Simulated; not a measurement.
The relaxed structure here is a generated cell of Nb: the first start was made by placing the elements on the sites of a structure type, and the end was not matched to a known phase here, so it may be hypothetical. Known forms of Nb include space group No. 229.

The end point of a relaxation of Nb. Space group Fd-3m (No. 227), diamond type. Method: PBEsol (plane waves to 420 eV, PAW, scalar-relativistic).

Space group Fd-3m, origin choice 1 (No. 227); a = b = c = 5.8058 Å, α = β = γ = 90.00°

```csv
atom,site,symmetry,x,y,z
Nb,8b,-43m,0.5000,0.5000,0.5000
```
(The calculation used a cell of 2 atoms; values per cell refer to that cell.)

```json
{
 "volume_per_atom": "24.46 Å³",
 "band_gap": "no gap (metallic)",
 "Density of states at the Fermi level": "about 1.5 states/eV/atom (0.05 eV Fermi–Dirac broadening, 14×14×14 k-mesh)",
 "shortest_distances": "Nb–Nb 2.51 Å",
 "k-mesh": "14×14×14"
}
```

The run was made without spin polarisation, so magnetism was not tested.

The run could not lose the symmetry of its start, so the end can be a saddle point.

All atoms sit on sites fixed by symmetry, so only the cell could relax.
